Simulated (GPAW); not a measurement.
## Equation of state of KHfO3 under PBEsol

```
CELL_PARAMETERS angstrom
4.17795 0.00000 0.00000
0.00000 4.17795 0.00000
0.00000 0.00000 4.17795
ATOMIC_POSITIONS crystal
Hf 0.00000 0.00000 0.00000
K 0.50000 0.50000 0.50000
O 0.00000 0.00000 0.50000
O 0.00000 0.50000 0.00000
O 0.50000 0.00000 0.00000
```

The cell comes from a database or a generator and needn't be the stable form of this composition.

The cell was scaled at fixed shape and fractions and run with GPAW, PAW data sets generated for this functional, cutoff 800 eV; PBEsol, k mesh 7 × 7 × 7 on the cell of 5 atoms, fermi-dirac occupations of 0.05 eV, no spin polarisation, no spin-orbit coupling. Energies are those that the program minimises, any entropy of the smearing included. For a metal such a mesh isn't converged to the digits shown.

```tsv
V (Å³/atom)	energy over the lowest row (meV/atom)
13.7104	10.84
14.0021	2.37
14.2938	0.00
14.5855	2.96
14.8772	?
15.1689	22.99
15.4606	39.10
```

Q: Fit the third-order Birch-Murnaghan form, give V0, B0 and B′, and predict the energy left open.

A: With y = (V0/V)^(2/3), E = E0 + (9 V0 B0/16) [(y - 1)³ B′ + (y - 1)² (6 - 4y)]. Least squares through the rows shown give V0 = 14.2731 Å³/atom, E0 = -0.04 meV, B0 = 146.2 GPa (1 eV/Å³ = 160.218 GPa) and B′ = 4.31, with a largest miss of 0.03 meV. At V = 14.8772 the form with these constants gives 10.80 meV; the run gave 10.81 meV an atom.

The PBEsol equation of state behind this (5 atoms in its input) took 4.6 min of wall time on one thread of Arm Neoverse V2. The host was shared with other jobs, which can slow a run.
